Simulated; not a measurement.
# BeGa: course of a relaxation

Computed with an electronic-structure code, DFT PBE, scalar-relativistic, plane waves, PAW. Settings: 420 eV cutoff, 18×18×10 k-mesh, Gaussian smearing of 0.10 eV, no spin polarisation.

What was changed in MgGa: Mg → Be on all its sites, cell and atoms relaxed.

Input:

```yaml
crystal:
  lattice:
    - [2.8272328283, 0.0, 0.0]
    - [-1.4136164141, 2.4484554517, 0.0]
    - [0.0, 0.0, 3.9852765265]
  atoms:
    - { symbol: Be, position: [0.6666666667, 0.3333333333, 0.0] }
    - { symbol: Ga, position: [0.3333333333, 0.6666666667, 0.5] }
basis:
  ecutwfc: 420
kpoints:
  mp_grid: { grid: [18, 18, 10] }
hamiltonian:
  xc: pbe
scf:
  occupations: { method: gaussian, width: 0.1 }
output:
  forces: true
  stress: true
  eigenvalues: true
relax:
  adjacent_minimum: "off"
  f_tol: 0.01
  max_steps: 60
  cell: { stress_tol: 0.1 }
```

F is the free energy. Steps run on the plane waves of an earlier cell, but the last one, and at times one on the way, on a freshly chosen basis, so a repeated geometry can differ a little in energy.

Steps:

| step | F − F(1) (eV) | largest force component (eV/Å) | V (Å³/atom) | P (GPa) |
| --- | --- | --- | --- | --- |
| 1 | 0.0000 | 0.000 | 13.794 | -2.54 |
| 2 | -0.0309 | 0.000 | 13.410 | -0.09 |
| 3 | -0.0315 | 0.000 | 13.413 | 0.06 |
| 4 | -0.0315 | 0.000 | 13.420 | -0.01 |
| 5 | -0.0314 | 0.000 | 13.420 | -0.01 |

Relaxed structure:

```
CELL_PARAMETERS angstrom
2.85711 0.00000 0.00000
-1.42855 2.47433 0.00000
0.00000 0.00000 3.79673
ATOMIC_POSITIONS crystal
Be 0.66667 0.33333 0.00000
Ga 0.33333 0.66667 0.50000
```

Symmetry: P-6m2, No. 187, hexagonal system. The conventional cell has a = 2.857 Å, b = 2.857 Å, c = 3.797 Å, α = 90.00°, β = 90.00°, γ = 120.00°. Around Be (site symmetry -6m2) lie 6 Ga at 2.51 Å and 6 Be at 2.86 Å. Ga (site symmetry -6m2) is surrounded by 6 Be at 2.51 Å and 6 Ga at 2.86 Å.

The run converged. The run took about 50 core-seconds.